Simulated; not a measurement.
A relaxed structure of Si2Mo. Calculation: r2SCAN (plane waves to 500 eV, PAW, scalar-relativistic).

```
CELL_PARAMETERS angstrom
     -1.60105     1.60105     3.90985
      1.60105    -1.60105     3.90985
      1.60105     1.60105    -3.90985
ATOMIC_POSITIONS crystal
  Mo 0.00000 0.00000 0.00000
  Si 0.33532 0.33532 0.00000
  Si 0.66468 0.66468 0.00000
```

Question: Determine the symmetry and give the standard cell with its independent sites.

Answer: Space group I4/mmm (No. 139); a = b = 3.2021 Å, c = 7.8197 Å, α = β = γ = 90.00°

```json
[
 {"atom": "Mo", "site": "2a", "symmetry": "4/mmm", "x": "0.0000", "y": "0.0000", "z": "0.0000"},
 {"atom": "Si", "site": "4e", "symmetry": "4mm", "x": "0.0000", "y": "0.0000", "z": "0.3353"}
]
```

This is the AFLOW prototype AB2_tI6_139_a_e (C11_b, as in Si2Mo).

Question: Give the shortest distances between elements (the closest pairs, up to four, under 3.6 Å).

Answer: Si–Si 2.58 Å; Mo–Si 2.60 Å; Mo–Mo 3.20 Å.

- Volume per atom = 13.36 Å³
- Band gap = no gap (metallic)
- Density of states at the Fermi level = about 0.064 states/eV/atom (0.05 eV Fermi–Dirac broadening, 20×20×20 k-mesh)

No spin polarisation in the result.

It was reached from a disturbed copy of a P6/mmm (No. 191) cell, against which it lies -0.70 eV/atom.
